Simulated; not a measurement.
NbAu2 (space group P6/mmm)

```
NbAu2
1.0
    4.68744     0.00000     0.00000
   -2.34372     4.05944     0.00000
    0.00000     0.00000     2.76720
Nb Au
1 2
Direct
  0.00000   0.00000   0.00000
  0.66667   0.33333   0.50000
  0.33333   0.66667   0.50000
```

E(V) scan at fixed shape, V₀ the volume above. Symmetry pins the atoms to their sites.

All values below come from PBE (plane waves to 420 eV, PAW, scalar-relativistic). k mesh 12×12×17 (Γ-centred), Fermi-Dirac smearing 0.05 eV. The energy includes the smearing's −TS. Stress and pressure are positive under compression. NbAu2 is run without spin polarisation. NbAu2 was relaxed with its symmetry unable to fall. Spin-orbit coupling is left out, though Au is heavy. ΔE is measured from the relaxed starting cell.

| V (Å³/atom) | ΔE (kJ/mol of atoms) | P (GPa) |
|---|---|---|
| 16.499 | ___ | 13.0 |
| 16.762 | 2.1 | 9.3 |
| 17.025 | 0.9 | 5.9 |
| 17.289 | 0.2 | 2.8 |
| 17.552 | 0.0 | 0.0 |
| 17.815 | 0.2 | -2.6 |
| 18.078 | 0.8 | -4.9 |
| 18.342 | 1.7 | -7.0 |
| 18.605 | ___ | -8.9 |

Task: What belongs in the gaps?

Result: 
- 16.499, ΔE (kJ/mol of atoms): 3.9
- 18.605, ΔE (kJ/mol of atoms): 3.0

(Under strain, the slope of the energy per volume gives the stress and its curvature an elastic modulus.)
